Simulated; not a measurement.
GdN:
```
GdN
1.0
    0.00000     2.48691     2.48691
    2.48691     0.00000     2.48691
    2.48691     2.48691     0.00000
Gd N
1 1
Direct
  0.00000   0.00000   0.00000
  0.50000   0.50000   0.50000
```
The run started spin-polarised and ended ferromagnetic.

Relaxed with r²SCAN.

Map the spin density (μB/Å³) on the plane through (0.000, 0.000, 0.000) spanned by u = [1, 0, 0] and v = [0, 1, -1] in lattice vectors, from r²SCAN in a plane-wave PAW code.

x is the fraction of u, y of v (the angle between them is 90°; rows are the nearest grid lines); atoms in the plane: Gd at (0.00, 0.00), N at (0.50, 0.50).
```
y \ x   0.000  0.111  0.167   0.278   0.389   0.444   0.556   0.611   0.722  0.833  0.889   1.00
------  -----  -----  -----  ------  ------  ------  ------  ------  ------  -----  -----  -----
1.00     15.5   7.11   2.44   0.089   0.014   0.010   0.010   0.014   0.089   2.44   7.11   15.5
0.944    12.9   5.81   1.97   0.078   0.013   0.009   0.009   0.013   0.078   1.97   5.81   12.9
0.833    2.43   1.02  0.343   0.031   0.006   0.003   0.003   0.006   0.031  0.343   1.02   2.43
0.778   0.498  0.223  0.094   0.015   0.000  -0.003  -0.003   0.000   0.015  0.094  0.223  0.498
0.667   0.028  0.020  0.012  -0.004  -0.030  -0.047  -0.047  -0.030  -0.004  0.012  0.020  0.028
0.611   0.014  0.010  0.006  -0.011  -0.064  -0.098  -0.098  -0.064  -0.011  0.006  0.010  0.014
0.556   0.010  0.007  0.003  -0.017  -0.098  -0.132  -0.132  -0.098  -0.017  0.003  0.007  0.010
0.444   0.010  0.007  0.003  -0.017  -0.098  -0.132  -0.132  -0.098  -0.017  0.003  0.007  0.010
0.389   0.014  0.010  0.006  -0.011  -0.064  -0.098  -0.098  -0.064  -0.011  0.006  0.010  0.014
0.333   0.028  0.020  0.012  -0.004  -0.030  -0.047  -0.047  -0.030  -0.004  0.012  0.020  0.028
0.222   0.498  0.223  0.094   0.015   0.000  -0.003  -0.003   0.000   0.015  0.094  0.223  0.498
0.167    2.43   1.02  0.343   0.031   0.006   0.003   0.003   0.006   0.031  0.343   1.02   2.43
0.0556   12.9   5.81   1.97   0.078   0.013   0.009   0.009   0.013   0.078   1.97   5.81   12.9
0.000    15.5   7.11   2.44   0.089   0.014   0.010   0.010   0.014   0.089   2.44   7.11   15.5
```

The density is the valence pseudo-density with augmentation charge, so spin densities within about 1 Å of a nucleus are not all-electron values. The peak on the Gd nucleus is an artefact of this: true 4f orbitals vanish at the nucleus.

Space group Fm-3m (rock salt). The cell was relaxed with r²SCAN under the symmetry of its start. The final state is ferromagnetic, chosen from 3 collinear starts compared on coarse meshes (ties went to the first, and starts can fall back to one state), not a proven ground state. The 4f shell is in the valence, and the state reached may lie above the lowest one. Other orbital occupations within this spin state were not tried. No Hubbard U is applied. Spin–orbit coupling is left out wherever it is not named.

Potentials: the later of the program's two PAW sets.
